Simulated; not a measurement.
Input file for the unnamed code:

Unnamed-code input:
```yaml
crystal:
  lattice:
    - [0.0, 2.3190851576, 2.3190851576]
    - [2.3190851576, 0.0, 2.3190851576]
    - [2.3190851576, 2.3190851576, 0.0]
  atoms:
    - { symbol: Na, position: [0.0, 0.0, 0.0] }
    - { symbol: F, position: [0.5, 0.5, 0.5] }
kpoints:
  mp_grid: { grid: [8, 8, 8] }
  band_path:
    path:
      - [[0.0, 0.0, 0.0], [0.5, 0.0, 0.5], [0.625, 0.25, 0.625]]  # Γ-X-U
      - [[0.375, 0.375, 0.75], [0.0, 0.0, 0.0], [0.5, 0.5, 0.5], [0.5, 0.25, 0.75], [0.5, 0.0, 0.5]]  # K-Γ-L-W-X
    npoints: 5
hamiltonian:
  xc: hse06
  pseudopotentials: { kind: paw }
scf:
  n_extra_bands: 8
  occupations: { method: fixed }
checkpoint: { write: static.run }
output:
  forces: true
  stress: true
  eigenvalues: true
  dos:
    e_range: [-15.0, 12.0]
    de: 0.05
    projected: { site_lists: { cell: [F, Na] } }
```

Output (shortened):

```
WARN output.stress: scf.convergence.dr2_threshold = 1e-7 eV (the SCF's general default) is looser than the 2e-10 eV advised for a printed stress (1e-10 eV for …
WARN output.stress: scf.exx.energy_threshold = 1e-6 eV is looser than the 2e-8 eV advised for a stress under a hybrid functional (1e-8 eV for each atom of the …
Pseudopotentials: kind: paw
Pseudopotential: Na, paw, valence charge 9
Pseudopotential: F, paw, valence charge 7
Functional definition: HSE06
davidson cushion auto → on  (no smearing: the cushion is to keep the highest requested band from converging to the state above it …
Crystal: 2 atoms, lattice volume = 24.945 Å³
Basis set: ecut = 420 eV, 531 PW (Γ), exchange–correlation on 48×48×48 points (8 copies of the dense FFT grid, shifted against one another)
Bands: 16, of which v1, the nominal top of the filled ones, is band 8 counted from 1 (7 counted from 0)
Symmetry: 48 space group operations
Space group: Fm-3m (ITA 225), of the structure as read, at distance tolerance 2.9e-5 Å
k-points: 29 of 512
PAW frozen core: Na, regenerated for the run's functional, and the local potential with it
PAW frozen core: F, regenerated for the run's functional, and the local potential with it
Initial wavefunctions: pseudopotential atomic-orbital guess
Eigensolver: davidson
Functional: x = pbe(κ = 0.804, μ = 0.2195149727645171), c = pbe(β = 0.06672455060314922), warm-up for x = pbe(κ = 0.804, μ = 0.2195149727645171) + 0.25 (exact …
SCF iter   1: F=—  HF=-2297.424480 eV  |F-HF|=—  |Δ(HF+E_count)|=         —  Δρ=5.17e-4  dr2=2.19e-5  ethr=1.77e-3  ⟨swp⟩=2.0  Hψ=3219  notcnv=0
preconditioner: auto → none
SCF iter   2: F=-2297.424608 eV  HF=-2297.424577 eV  |F-HF|=3.10e-5  |Δ(HF+E_count)|=   9.63e-5  Δρ=2.29e-4  dr2=6.20e-6  ethr=1.37e-7  ⟨swp⟩=3.9  Hψ=1424  notcnv=0  defer=1
SCF 1 stopped early in 2 iterations: F = -2297.424608 eV  dr2 = 6.20e-6
Crystal: 2 atoms, lattice volume = 24.945 Å³
Initial density: handed on by an earlier stage of this run
Initial wavefunctions: those handed on with the density
Functional: x = pbe(κ = 0.804, μ = 0.2195149727645171) + 0.25 (exact − pbe) at short range (hse, ω = 0.20786987370883472 Å⁻¹), c = pbe(β = 0.06672455060314922); HSE06 as pw.x's `hse` composes it (authors' and Libxc's form: `xc: wpbeh`)
Exchange kernel: α = 0.2500, screened, ω = 0.2079 Å⁻¹, Wigner–Seitz truncation, v(0) = 1046.8597 eV·Å³, q-mesh 8×8×8, nearest image of the exchange supercell L …
Frozen-core exchange: fock
SCF iter   1: F=—  HF=-2297.440328 eV  |F-HF|=—  |Δ(HF+E_count)|=         —  Δρ=9.23e-3  dr2=1.94e-2  ethr=3.87e-7  ⟨swp⟩=5.9  Hψ=2234  notcnv=0
preconditioner: auto → none
SCF iter   2: F=—  HF=-2297.433889 eV  |F-HF|=—  |Δ(HF+E_count)|=   6.44e-3  Δρ=5.30e-3  dr2=2.23e-3  ethr=3.87e-7  ⟨swp⟩=4.1  Hψ=1916  notcnv=0
SCF iter   3: F=—  HF=-2297.436147 eV  |F-HF|=—  |Δ(HF+E_count)|=   2.26e-3  Δρ=1.93e-3  dr2=7.29e-4  ethr=3.87e-7  ⟨swp⟩=3.6  Hψ=1456  notcnv=0
SCF iter   4: F=—  HF=-2297.435913 eV  |F-HF|=—  |Δ(HF+E_count)|=   2.34e-4  Δρ=6.09e-4  dr2=7.09e-5  ethr=3.87e-7  ⟨swp⟩=3.0  Hψ=1502  notcnv=0
SCF iter   5: F=—  HF=-2297.435973 eV  |F-HF|=—  |Δ(HF+E_count)|=   5.96e-5  Δρ=3.37e-4  dr2=2.24e-5  ethr=3.44e-7  ⟨swp⟩=3.0  Hψ=1273  notcnv=0
iter 6 solved again at ethr=1.47e-9 eV; its pass at ethr=1.19e-7 eV (dr2=2.35e-7 eV) is discarded
SCF iter   6: F=-2297.435967 eV  HF=-2297.435967 eV  |F-HF|=4.50e-7  |Δ(HF+E_count)|=   6.10e-6  Δρ=4.38e-5  dr2=2.52e-7  ethr=1.47e-9  ⟨swp⟩=2.9  Hψ=2314  notcnv=0
SCF 2 stopped early in 6 iterations: F = -2297.435967 eV  dr2 = 2.52e-7
hybrid outer 1: dexx = +3.299e-3 eV, tail = 8.68e-6 eV
Crystal: 2 atoms, lattice volume = 24.945 Å³
Exchange kernel: α = 0.2500, screened, ω = 0.2079 Å⁻¹, Wigner–Seitz truncation, v(0) = 1046.8597 eV·Å³, q-mesh 8×8×8, nearest image of the exchange supercell L …
Frozen-core exchange: fock
SCF iter   1: F=—  HF=-2297.436033 eV  |F-HF|=—  |Δ(HF+E_count)|=         —  Δρ=6.74e-5  dr2=6.63e-7  ethr=2.71e-7  ⟨swp⟩=2.7  Hψ=1078  notcnv=0
preconditioner: auto → none
SCF iter   2: F=—  HF=-2297.436032 eV  |F-HF|=—  |Δ(HF+E_count)|=   3.09e-7  Δρ=1.57e-5  dr2=2.34e-8  ethr=4.06e-9  ⟨swp⟩=3.1  Hψ=1433  notcnv=0
SCF iter   3: F=—  HF=-2297.436033 eV  |F-HF|=—  |Δ(HF+E_count)|=   1.19e-7  Δρ=9.95e-6  dr2=1.60e-8  ethr=6.70e-11  ⟨swp⟩=3.6  Hψ=1530  notcnv=0  defer=1
SCF iter   4: F=-2297.436033 eV  HF=-2297.436033 eV  |F-HF|=1.05e-11  |Δ(HF+E_count)|=   6.89e-9  Δρ=3.77e-7  dr2=9.21e-11  ethr=6.70e-11  ⟨swp⟩=3.0  Hψ=1265  notcnv=0
SCF 3 converged in 4 iterations: F = -2297.436033 eV  dr2 = 9.21e-11
  Residual-converged pass: ⟨swp⟩=2.8  Hψ=834  notcnv=0  max |occ|·‖R‖ = 2.4e-6 eV (tolerance 2.4e-6 eV)  dr2=9.16e-11  dr2_onsite=2.04e-11  max |Δocc| = 0.0e0
hybrid outer 2: dexx = +1.274e-7 eV, tail = 4.03e-9 eV, Δε = 1.91e-3 eV (about 5.07e-5 eV left of the loop's levels)
NSCF: frozen V_eff on 32 k-points
hybrid SCF converged: 2 outer / 10 inner (+2 warm-up), last move |dexx| = 1.27e-7 eV, tail = 4.03e-9 eV
Stability not checked (fock_operator)
Free energy (F): -2297.436033 eV
Frozen-core exchange: fock
Harris-Foulkes:  -2297.436033 eV  (|F-HF|=1.05e-11)
Internal energy: -2297.436033 eV  (E = F + TS)
E sigma→0 (E₀):  -2297.436033 eV
Fermi energy:    -0.685746 eV
--- Per-component energies (eV) ---
  E_band       = -278.306965
  E_kinetic    = 331.540696
  E_local      = -1698.003992  (includes V_loc(G=0)·N_el)
  E_nonlocal   = 187.490122
  E_hartree    = 604.196784
  E_xc         = -96.424446
  E_vxc        = -122.618577  (∫ρ·V_xc dr)
  E_exx        = -69.874477  (= α·E_x^exact, valence–valence)
  E_paw        = -417.938824  (= ΣΔE_a)
  E_vpaw       = -45.362325  (= ΣTr[D̂ρ^β])
  E_aug_tail   = 0.002003  (compensation charges beyond the density's cutoff)
  E_ewald      = -1138.359789
  E_core_change = -0.064110  (= ΣΔE_core)
  E_smearing   =  0.000000  (= −TS)
  E_closure    =  0.000000  (closes the sum)
  Σ components = -2297.436033   (vs F -2297.436033, Δ=-4.55e-13)
  [band-id]    e_kinetic+e_local+e_nonlocal+2·e_hartree+e_vxc+2·e_exx+e_vpaw+e_augmentation_tail = -278.307458   (vs E_band -278.306965, Δ=-4.93e-4)
--- Forces (eV/Å), atoms counted from 1 ---
  atom   1  Na     0.00000000     0.00000000     0.00000000
  atom   2  F      0.00000000     0.00000000     0.00000000
  max |Σ_I F_I| component: 0.0 eV/Å
--- Stress (GPa, compression-positive) ---
       -0.000438       0.000000       0.000000
        0.000000      -0.000438       0.000000
        0.000000       0.000000      -0.000438
  P = ⅓ Tr σ = -0.0004 GPa (-0.004 kbar)
  The stress holds the Pulay correction. Without it, at fixed plane waves, as pw.x and ABINIT print it: P = -0.2304 GPa
  The stress includes no estimate of the error left by incomplete SCF convergence: none is made under a hybrid functional.
--- Band table (eV; the first three rows and the last of 29) ---
  k-point 0: bands = ["-50.8660", "-21.4016", "-20.9899", "-20.9899", "-20.9899", "-0.6857", "-0.6857", "-0.6857", "7.7779", "20.5959", "20.5959", "20.5959", "23.2592", "25.7786", "25.7786", "28.7844"]
  k-point 1: bands = ["-50.8642", "-21.5558", "-20.9914", "-20.9914", "-20.8153", "-0.9705", "-0.7255", "-0.7255", "8.3232", "18.8117", "20.8486", "20.8486", "25.2155", "25.2155", "25.2710", "28.8429"]
  k-point 2: bands = ["-50.8598", "-21.7672", "-20.9951", "-20.9951", "-20.5543", "-1.5735", "-0.8205", "-0.8205", "9.6677", "16.7282", "21.4132", "21.4132", "24.5588", "24.5588", "26.1460", "30.2890"]
  k-point 28: bands = ["-50.8497", "-21.5597", "-21.0809", "-21.0809", "-20.6003", "-1.5855", "-1.5855", "-1.2751", "14.7999", "14.7999", "16.9759", "18.6438", "25.2543", "25.2543", "28.7520", "30.1213"]
  band table: 16 of 16 bands, residual norms ≤ 1.0e-3 eV
```

Cost: about 5 core-minutes (a rough figure) on shared cores.

The cell was relaxed with HSE06 under the symmetry of its start.

Potentials: the later of the program's two PAW sets.

The unnamed code is a plane-wave DFT program.
